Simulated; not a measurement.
Input and command of a calculation (plane waves; scalar-relativistic PAW potentials unless the input names others):

```yaml
crystal:
  lattice:
    - [7.4365429565, 0.0, 0.0]
    - [0.0, 7.4365429565, 0.0]
    - [0.0, 0.0, 7.4365429565]
  atoms:
    - { symbol: K, position: [0.0, 0.0, 0.0] }
    - { symbol: Cs, position: [0.0, 0.5, 0.5] }
    - { symbol: Cs, position: [0.5, 0.0, 0.5] }
    - { symbol: Cs, position: [0.5, 0.5, 0.0] }
basis:
  ecutwfc: 420
kpoints:
  mp_grid: { grid: [1, 1, 1] }
hamiltonian:
  xc: pbe
scf:
  occupations: { method: gaussian, width: 0.1 }
  max_iter: 100
output:
  forces: true
  eigenvalues: true
  stress: true
```

```bash
dft run input.yaml --threads 1 --pin off --max-ram 2560MiB --backend cpu --events-out ev --progress --plain --runs-dir out
```

Abridged log:
```
Basis set: ecut = 420 eV, 8121 PW (Γ), exchange–correlation on 100×100×100 points (8 copies of the dense FFT grid, shifted against one another)
Bands: 22, of which v1, the nominal top of the filled ones, is band 18 counted from 1 (17 counted from 0)
Symmetry: 48 space group operations
k-points: 1
SCF iter   1: F=—  HF=-18550.844885 eV  |F-HF|=—  |Δ(HF+E_count)|=         —  Δρ=6.78e-3  dr2=1.45e0  ethr=1.77e-3  ⟨swp⟩=7.0  Hψ=105  notcnv=0
SCF iter   2: F=—  HF=-18550.672401 eV  |F-HF|=—  |Δ(HF+E_count)|=   1.72e-1  Δρ=4.59e-3  dr2=7.02e-1  ethr=1.77e-3  ⟨swp⟩=2.0  Hψ=31  notcnv=0
SCF iter   3: F=—  HF=-18550.883751 eV  |F-HF|=—  |Δ(HF+E_count)|=   2.11e-1  Δρ=8.27e-3  dr2=2.29e0  ethr=1.77e-3  ⟨swp⟩=4.0  Hψ=32  notcnv=0  recentre
SCF iter   4: F=—  HF=-18550.709503 eV  |F-HF|=—  |Δ(HF+E_count)|=   1.74e-1  Δρ=6.01e-3  dr2=1.20e0  ethr=1.77e-3  ⟨swp⟩=1.0  Hψ=22  notcnv=0
SCF iter   5: F=—  HF=-18550.663157 eV  |F-HF|=—  |Δ(HF+E_count)|=   4.63e-2  Δρ=3.36e-3  dr2=3.73e-1  ethr=1.77e-3  ⟨swp⟩=3.0  Hψ=29  notcnv=0
SCF iter   6: F=—  HF=-18550.636071 eV  |F-HF|=—  |Δ(HF+E_count)|=   2.71e-2  Δρ=1.72e-3  dr2=9.80e-2  ethr=1.04e-3  ⟨swp⟩=1.0  Hψ=22  notcnv=0
SCF iter   7: F=—  HF=-18550.628567 eV  |F-HF|=—  |Δ(HF+E_count)|=   7.50e-3  Δρ=3.34e-4  dr2=3.59e-3  ethr=2.72e-4  ⟨swp⟩=1.0  Hψ=22  notcnv=0
SCF iter   8: F=—  HF=-18550.628745 eV  |F-HF|=—  |Δ(HF+E_count)|=   1.78e-4  Δρ=2.85e-4  dr2=2.98e-3  ethr=9.96e-6  ⟨swp⟩=2.0  Hψ=23  notcnv=0
SCF iter   9: F=—  HF=-18550.628708 eV  |F-HF|=—  |Δ(HF+E_count)|=   3.66e-5  Δρ=2.34e-4  dr2=2.07e-3  ethr=8.28e-6  ⟨swp⟩=1.0  Hψ=22  notcnv=0
SCF iter  10: F=—  HF=-18550.628548 eV  |F-HF|=—  |Δ(HF+E_count)|=   1.61e-4  Δρ=2.08e-5  dr2=7.80e-6  ethr=5.76e-6  ⟨swp⟩=1.0  Hψ=22  notcnv=0
SCF iter  11: F=—  HF=-18550.628510 eV  |F-HF|=—  |Δ(HF+E_count)|=   3.80e-5  Δρ=3.28e-6  dr2=1.34e-7  ethr=2.17e-8  ⟨swp⟩=3.0  Hψ=42  notcnv=0
SCF iter  12: F=—  HF=-18550.628510 eV  |F-HF|=—  |Δ(HF+E_count)|=  4.37e-11  Δρ=2.48e-6  dr2=1.53e-7  ethr=2.78e-10  ⟨swp⟩=8.0  Hψ=112  notcnv=0
SCF iter  13: F=-18550.628510 eV  HF=-18550.628510 eV  |F-HF|=7.34e-9  |Δ(HF+E_count)|=   2.76e-9  Δρ=7.77e-7  dr2=1.67e-8  ethr=2.78e-10  ⟨swp⟩=3.0  Hψ=68  notcnv=0
SCF 1 converged in 13 iterations: F = -18550.628510 eV  dr2 = 1.67e-8
SCF converged after 13 iterations
Free energy (F): -18550.628510 eV
Harris-Foulkes:  -18550.628510 eV  (|F-HF|=7.34e-9)
Internal energy: -18550.494752 eV  (E = F + TS)
E sigma→0 (E₀):  -18550.561631 eV
Entropy (-TS):   -0.133758 eV (-33.439 meV/atom)
Fermi energy:    2.550867 eV
--- Forces (eV/Å), atoms counted from 1 ---
  atom   1  K      0.00000000     0.00000000     0.00000000
  atom   2  Cs     0.00000000     0.00000000     0.00000000
  atom   3  Cs     0.00000000     0.00000000     0.00000000
  atom   4  Cs     0.00000000     0.00000000     0.00000000
--- Stress (GPa, compression-positive) ---
       -0.894649       0.000000       0.000000
        0.000000      -0.894649       0.000000
        0.000000       0.000000      -0.894649
  P = ⅓ Tr σ = -0.8946 GPa (-8.946 kbar)
```

**Question.** What is wrong with this input?

**Answer.** The fault is one k-point for a small cell (kpoints.mp_grid.grid: [8, 8, 8] → [1, 1, 1], the first being the value of the sound run). Setting it back cures it. The run converged all the same, with an energy at zero smearing 128 meV/atom below the reference's, pressure -0.89 GPa, largest force 0.000 eV/Å, gap on the mesh 0.08 eV, so convergence alone doesn't show that an input is right. A reference run on usual settings, whose relaxation ended at this geometry, converged, and the end of its own relaxation has pressure 0.05 GPa, largest force 0.000 eV/Å, no gap on the mesh.

The run took 2.5 s on 1 thread of Intel(R) Xeon(R) Platinum 8375C CPU @ 2.90GHz (Ice Lake), on a shared host, peak memory 0.41 GiB.